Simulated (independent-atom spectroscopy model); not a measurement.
**X-ray fluorescence of HoAl₂Ni**

Material: HoAl₂Ni, density 6.629 g/cm³ (from a DFT-relaxed cell). Calculated with the Sherman equation for a thick sample under monochromatic light: primary fluorescence only, ideal detector. Only a fixed set of main lines is modelled (Kα, Kβ; from Sc Lℓ, Lη, Lα, Lβ1-4,6,15, Lγ1-3; from Gd Mα and Mβ, which are rough), and Siegbahn partners within 80 eV are merged at their weighted mean. Lines under 1 keV or 0.3 % are left out.

Conditions: 30 keV photons, incidence 45°, take-off 45° from the surface.

| energy (keV) | assignment | relative intensity | depth (μm) |
| --- | --- | --- | --- |
| 1.348 | Ho Mα1,2 | 0.60 | 0.50 |
| 5.943 | Ho Lℓ | 2.0 | 4.9 |
| 6.716 | Ho Lα1,2 | 63.2 | 6.5 |
| 6.790 | Ho Lη | 1.1 | 6.7 |
| 7.471 | Ho Lβ4 | 15.3 | 8.4 |
| 7.472 | Ni Kα1,2 | 100.0 | 8.4 |
| 7.526 | Ho Lβ1 | 54.2 | 8.6 |
| 7.635 | Ho Lβ6 | 0.86 | 8.8 |
| 7.653 | Ho Lβ3 | 22.3 | 8.9 |
| 7.910 | Ho Lβ2,15 | 15.7 | 9.6 |
| 8.265 | Ni Kβ1,3 | 8.0 | 5.0 |
| 8.757 | Ho Lγ1 | 5.0 | 4.4 |
| 9.072 | Ho Lγ2,3 | 4.1 | 3.9 |

The depth is the 1/e sampling depth of each line in this geometry.

No peak is listed for Al: its lines are not excited, lie outside the range or fall under the cut.
